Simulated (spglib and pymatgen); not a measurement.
## Y(SiRu)2: one structure

An unreduced description of a crystal follows.

```yaml
crystal:
  lattice:
    - [-2.08372, 6.25115, -4.77015]
    - [0.00000, -4.16743, 0.00000]
    - [-2.08372, 2.08372, 4.77015]
  atoms:
    - { symbol: Ru, position: [0.47665, 0.70109, 0.44440] }
    - { symbol: Ru, position: [0.97665, 0.20109, 0.94440] }
    - { symbol: Si, position: [0.85940, 0.58384, 0.06165] }
    - { symbol: Si, position: [0.59390, 0.31834, 0.32715] }
    - { symbol: Y, position: [0.22665, 0.95109, 0.69440] }
```

**Question.** Find the space group, the conventional cell and the occupied Wyckoff positions.

**Answer.** Tetragonal, point group 4/mmm, Pearson symbol tI10; the primitive cell holds 5 atoms. Sites, in one of the equivalent choices of origin:

Space group I4/mmm (No. 139); a = b = 4.167 Å, c = 9.540 Å, α = β = γ = 90.00°

```json
[
 {"atom": "Y", "site": "2a", "symmetry": "4/mmm", "x": "0.0000", "y": "0.0000", "z": "0.0000"},
 {"atom": "Si", "site": "4e", "symmetry": "4mm", "x": "0.0000", "y": "0.0000", "z": "0.3673"},
 {"atom": "Ru", "site": "4d", "symmetry": "-4m2", "x": "0.0000", "y": "0.5000", "z": "0.2500"}
]
```

Structure: Materials Project mp-568673, relaxed with DFT. Analysis: spglib and pymatgen, 0.01 Å.
